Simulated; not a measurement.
Question: Each is relaxed and computed with PBEsol (plane waves, PAW). Which is the only metal?
(A) AlP, P6_222 (Al on 3d, P on 3c)
(B) MgO, CsCl type
(C) MoP, CsCl type
(D) NaCl, CsCl type

Answer: C, MoP, CsCl type. MoP: metal; MgO: gap 2.47 eV (indirect); NaCl: gap 4.00 eV (indirect); AlP: gap 0.84 eV (indirect). Constructed cells (a structure type filled with these elements, in neither database checked): MoP, CsCl type. Typed or built starts, not in the databases checked: AlP, P6_222 (Al on 3d, P on 3c). Not the usual ambient phase: MgO, CsCl type; NaCl, CsCl type; AlP, P6_222 (Al on 3d, P on 3c). Unstable at this level: MgO, CsCl type; NaCl, CsCl type. All cells were relaxed under the symmetry of their starts (and spin orders); stability against distortions was not tested throughout. Rows with no word on spin ran without spin polarisation. Scalar-relativistic: spin–orbit coupling is off unless named, which matters more the heavier the elements.

Potentials: the earlier of the program's two PAW sets. The files were generated under PBE; for other functionals the program regenerates the frozen cores, and for LDA and PBEsol the local potential too.
